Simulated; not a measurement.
Phonons of Hf (space group P6/mmm) at Γ, M = (0.5, 0.0, 0.0), A = (0.0, 0.0, 0.5), L = (0.5, 0.0, 0.5).

Hf (space group P6/mmm)

```
CELL_PARAMETERS angstrom
      4.85513     0.00000     0.00000
     -2.42756     4.20466     0.00000
      0.00000     0.00000     3.02953
ATOMIC_POSITIONS crystal
  Hf 0.66667 0.33333 0.50000
  Hf 0.33333 0.66667 0.50000
  Hf 0.00000 0.00000 0.00000
```

The numbers are results of LDA (plane waves to 420 eV, PAW, scalar-relativistic), not measurements. Harmonic phonons by density-functional perturbation theory on a 12×12×16 k mesh, in cm⁻¹ and rounded to 5; i marks imaginary ones, q is in fractions of the reciprocal vectors of the cell shown, and the three acoustic modes at Γ are left out. Hf is run without spin polarisation. Hf was relaxed with its symmetry unable to fall. Spin-orbit coupling is left out, though Hf is heavy. This structure of Hf comes from the Materials Project and wasn't matched to a measured cell, so whether it has been observed is unchecked; the measured ambient cells at hand have space group No. 194.

```
q                                           wavenumbers (cm⁻¹)
-------------------  -----------------------------------------
Γ                                   60, 90 (×2), 110, 120 (×2)
M = (0.5, 0.0, 0.0)      60, 65, 70, 75, 95, 95, 120, 135, 135
A = (0.0, 0.0, 0.5)  60 (×2), 65 (×2), 130, 130 (×2), 145, 150
L = (0.5, 0.0, 0.5)   55, 90, 90, 110, 125, 150, 155, 155, 160
```

The structure shows no imaginary mode at these points (lowest 55 cm⁻¹ at L = (0.5, 0.0, 0.5)); other wave vectors were not tested.

Highest mode: 160 cm⁻¹ at L = (0.5, 0.0, 0.5).
